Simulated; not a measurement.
Cu3PdN (anti-perovskite, Pm-3m), a = b = c = 3.820 Å, α = β = γ = 90.00°.

This is the PBEsol-relaxed structure.

**Question.** All from plane-wave PAW PBEsol, unless another level is named. Predict the electronic character.

**Answer.** metallic (no gap).

**Question.** What about the formation energy from the elements (no fitted shifts)?

**Answer.** 65 meV/atom.

**Question.** And the density of states at the Fermi level?

**Answer.** 0.04 states/eV per atom (mean over ±0.08 eV).

**Question.** Give the gap with spin–orbit coupling.

**Answer.** none (metallic).

The workflow started from a Materials Project entry (that database holds measured and hypothetical structures alike); the Crystallography Open Database copy checked does not list it. Its standing as an ambient phase is unchecked. The cell was relaxed with PBEsol under the symmetry of its start; its stability against distortions is not shown here. The run is not spin-polarised. A small band overlap can be real or an error of a semilocal functional. The references are the lowest solids computed at this level, not always the standard phases (solids in place of the gases). Spin–orbit coupling is left out wherever it is not named.

Potentials: the later of the program's two PAW sets.
